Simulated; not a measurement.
**Calculated with an electronic-structure code: BiClO, vacancy hop by nudged elastic band**

input.yaml:

```yaml
crystal:
  lattice:
    - [7.78314106, 0.0, 0.0]
    - [0.0, 7.78314106, 0.0]
    - [0.0, 0.0, 7.36264721]
  atoms:
    - { symbol: Bi, position: [0.12235092, 0.12529269, 0.17350231] }
    - { symbol: Bi, position: [0.3672605, 0.37083909, 0.83175718] }
    - { symbol: O, position: [0.12984102, 0.3773096, -0.00011585] }
    - { symbol: O, position: [0.37348879, 0.13322985, -0.00206201] }
    - { symbol: Cl, position: [0.1258225, 0.12151121, 0.64467339] }
    - { symbol: Cl, position: [0.37455461, 0.37599846, 0.35359188] }
    - { symbol: Bi, position: [0.12705176, 0.62378242, 0.17058076] }
    - { symbol: Bi, position: [0.38051326, 0.87307426, 0.83047799] }
    - { symbol: O, position: [0.12753021, 0.87305257, 0.00303452] }
    - { symbol: O, position: [0.37589349, 0.61960797, 0.00036725] }
    - { symbol: Cl, position: [0.12567656, 0.62218541, 0.64838126] }
    - { symbol: Bi, position: [0.62464495, 0.12568897, 0.16986385] }
    - { symbol: Bi, position: [0.87489915, 0.37114648, 0.82786603] }
    - { symbol: O, position: [0.61891177, 0.37523776, 0.00093508] }
    - { symbol: O, position: [0.87453009, 0.12362065, 0.00213914] }
    - { symbol: Cl, position: [0.62691226, 0.12117794, 0.64567451] }
    - { symbol: Cl, position: [0.87646958, 0.37359849, 0.35357032] }
    - { symbol: Bi, position: [0.626442, 0.62672343, 0.17254392] }
    - { symbol: Bi, position: [0.87576838, 0.87379132, 0.82787953] }
    - { symbol: O, position: [0.6269361, 0.87670762, 0.00164055] }
    - { symbol: O, position: [0.87552006, 0.625332, -1.027e-05] }
    - { symbol: Cl, position: [0.62609788, 0.62113429, 0.64680422] }
    - { symbol: Cl, position: [0.87526724, 0.87668961, 0.35598035] }
kpoints:
  mp_grid: { grid: [2, 2, 2] }
magnetization:
  spin_polarized: false
scf:
  occupations: { method: fermi_dirac, width: 0.1 }
hamiltonian:
  pseudopotentials: { kind: paw }
  xc: pbe
basis:
  ecutwfc: 420
neb:
  images: 3
  relax_end_points: true
  climbing: true
  f_tol: 0.1
  max_iterations: 40
  order_check: false
  final_atoms:
    - { symbol: Bi, position: [0.12235092, 0.12529269, 0.17350231] }
    - { symbol: Bi, position: [0.3672605, 0.37083909, 0.83175718] }
    - { symbol: O, position: [0.12984102, 0.3773096, -0.00011585] }
    - { symbol: O, position: [0.37348879, 0.13322985, -0.00206201] }
    - { symbol: Cl, position: [0.1258225, 0.12151121, 0.64467339] }
    - { symbol: Cl, position: [0.37455461, 0.37599846, 0.35359188] }
    - { symbol: Bi, position: [0.12705176, 0.62378242, 0.17058076] }
    - { symbol: Bi, position: [0.38051326, 0.87307426, 0.83047799] }
    - { symbol: O, position: [0.12753021, 0.87305257, 0.00303452] }
    - { symbol: O, position: [0.37589349, 0.61960797, 0.00036725] }
    - { symbol: Cl, position: [0.12567656, 0.62218541, 0.64838126] }
    - { symbol: Bi, position: [0.62464495, 0.12568897, 0.16986385] }
    - { symbol: Bi, position: [0.87489915, 0.37114648, 0.82786603] }
    - { symbol: O, position: [0.61891177, 0.37523776, 0.00093508] }
    - { symbol: O, position: [0.87453009, 0.12362065, 0.00213914] }
    - { symbol: Cl, position: [0.62691226, 0.12117794, 0.64567451] }
    - { symbol: Cl, position: [0.87646958, 0.37359849, 0.35357032] }
    - { symbol: Bi, position: [0.626442, 0.62672343, 0.17254392] }
    - { symbol: Bi, position: [0.87576838, 0.87379132, 0.82787953] }
    - { symbol: O, position: [0.6269361, 0.87670762, 0.00164055] }
    - { symbol: O, position: [0.87552006, 0.625332, -1.027e-05] }
    - { symbol: Cl, position: [0.62609788, 0.62113429, 0.64680422] }
    - { symbol: Cl, position: [1.37342251, 0.87816329, 0.35412037] }
```

The command:

```bash
dft run input.yaml --threads 4 --pin off --max-ram 8192MiB --backend cpu --events-out ev --progress --plain --runs-dir out
```

Origin of the cell: a database entry, scaled a little.

The cell is 2×2×1 cells of BiClO with one Cl taken out; atom 23 (Cl) hops into the empty site, 3.88 Å away before the end points are relaxed. All atoms were shaken by about 0.02 Å first.

Output (shortened):

```
SCF iter   1: F=—  HF=-111275.229719 eV  Δρ=3.42e-3  dr2=1.15e-1
SCF iter   2: F=—  HF=-111275.223570 eV  Δρ=3.85e-3  dr2=7.12e-2  defer=16
SCF iter   3: F=—  HF=-111275.211918 eV  Δρ=1.78e-3  dr2=1.89e-2  defer=16
[… 4 lines left out …]
SCF iter   8: F=—  HF=-111275.209349 eV  Δρ=1.75e-5  dr2=1.69e-6  defer=4
SCF iter   9: F=—  HF=-111275.209349 eV  Δρ=5.47e-6  dr2=1.75e-7  defer=4
SCF iter  10: F=-111275.209349 eV  HF=-111275.209349 eV  Δρ=2.12e-6  dr2=3.18e-8
NEB iter   1: max|band force component| = 4.772e0 eV/Å  barrier→ = 3.1286 eV  barrier← = 3.1286 eV  Δτ_max = 0.1980 Å  (54 SCF iters)
NEB iter   2: max|band force component| = 1.020e0 eV/Å  barrier→ = 1.8827 eV  barrier← = 1.8827 eV  Δτ_max = 0.1707 Å  (30 SCF iters)
NEB iter   3: max|band force component| = 3.265e-1 eV/Å  barrier→ = 1.5595 eV  barrier← = 1.5595 eV  CI = image 2  Δτ_max = 0.0385 Å  (30 SCF iters)
NEB iter   4: max|band force component| = 1.621e-1 eV/Å  barrier→ = 1.5314 eV  barrier← = 1.5314 eV  CI = image 2  Δτ_max = 0.0201 Å  (22 SCF iters)
NEB iter   5: max|band force component| = 1.027e-1 eV/Å  barrier→ = 1.5205 eV  barrier← = 1.5206 eV  CI = image 2  Δτ_max = 0.0077 Å  (21 SCF iters)
NEB iter   6: max|band force component| = 3.789e-2 eV/Å  barrier→ = 1.5182 eV  barrier← = 1.5182 eV  CI = image 2  Δτ_max = 0.0000 Å  (18 SCF iters)
--- NEB band (5 images, 6 band iterations, 175 SCF iterations, 55 more in tests of the images' electronic states and relaxations of end points) ---
  forward barrier  = 1.518196 eV
  backward barrier = 1.518211 eV
  lagrangian_above_aufbau_ev (what the smearing adds, to first order; not taken off the barriers): saddle image -0.054109 eV, end points -0.048347 and -0.048395 eV
  climbing image's point = of an order that was not read
  energies are F+E_penalty+E_count in eV, relative to image 0
  image     s (Å)  Δ vs image 0  max|band force component| (eV/Å)
      0    0.0000      0.000000                                 —
      1    1.0168      0.741787                          2.365e-2
  *   2    2.0336      1.518196                          3.789e-2
      3    3.0507      0.741485                          2.364e-2
      4    4.0677     -0.000015                                 —
```

The converged band:

```json
{"image": "0", "path over all atoms (Å)": "0.00", "ΔF (eV)": "0.000", "Cl x": "6.81", "y": "6.80", "z (Å)": "2.61"}
{"image": "1", "path over all atoms (Å)": "1.02", "ΔF (eV)": "0.742", "Cl x": "7.74", "y": "6.80", "z (Å)": "2.88"}
{"image": "2", "path over all atoms (Å)": "2.03", "ΔF (eV)": "1.518", "Cl x": "8.76", "y": "6.80", "z (Å)": "3.01"}
{"image": "3", "path over all atoms (Å)": "3.05", "ΔF (eV)": "0.741", "Cl x": "9.77", "y": "6.80", "z (Å)": "2.88"}
{"image": "4", "path over all atoms (Å)": "4.07", "ΔF (eV)": "0.000", "Cl x": "10.70", "y": "6.80", "z (Å)": "2.61"}
```

Highest image (2), forces in eV/Å:

```xyz
23
Lattice="7.783 0.000 0.000 0.000 7.783 0.000 0.000 0.000 7.363" Properties=species:S:1:pos:R:3:forces:R:3 pbc="T T T" image=2
Bi    0.975    1.041    1.185    0.000   -0.029    0.012
Bi    2.924    2.913    6.033    0.000    0.000   -0.011
O     0.975    2.913   -0.102    0.000    0.000    0.003
O     2.958    0.943    0.008   -0.003    0.006    0.003
Cl    0.975    1.189    4.892    0.000   -0.014   -0.015
Cl    2.950    2.913    2.601    0.012    0.000   -0.010
Bi    0.975    4.784    1.185    0.000    0.029    0.012
Bi    2.925    6.804    6.102    0.022    0.000    0.004
O     0.975    6.804   -0.035    0.000    0.000    0.007
O     2.958    4.883    0.008   -0.003   -0.006    0.003
Cl    0.975    4.636    4.892    0.000    0.014   -0.015
Bi    4.867    1.014    1.237    0.000    0.014    0.020
Bi    6.810    2.913    6.033    0.000    0.000   -0.011
O     4.867    2.913    0.031    0.000    0.000    0.032
O     6.775    0.943    0.008    0.003    0.006    0.003
Cl    4.867    0.856    4.659    0.000    0.008    0.005
Cl    6.784    2.913    2.601   -0.012    0.000   -0.010
Bi    4.867    4.811    1.237    0.000   -0.014    0.020
Bi    6.809    6.804    6.102   -0.023    0.000    0.004
O     4.867    6.804    0.033    0.000    0.000   -0.038
O     6.775    4.883    0.008    0.003   -0.006    0.003
Cl    4.867    4.970    4.659    0.000   -0.008    0.005
Cl    8.758    6.804    3.007    0.000    0.000   -0.025
```

Barrier of this path: 1.52 eV forwards, 1.52 eV backwards, after 6 band iterations.

Caveats: no moments, though an odd count or open d shells may carry them; no spin-orbit coupling, though heavy elements are present; the k mesh is coarse if the cell is a metal; a small cell with a neutral vacancy and no spin, whose shape can make like sites unlike; the cell is held at a rescaled volume, and strain moves barriers; the hop was drawn among near neighbours and need not be the easiest path; few images and a loose tolerance, and neither the top nor the ends were tested for their order.

It ran for 3.4 min on 4 threads of Intel(R) Xeon(R) Platinum 8488C (Sapphire Rapids), on a shared host, peak memory 2.6 GiB, from the program's own first density.
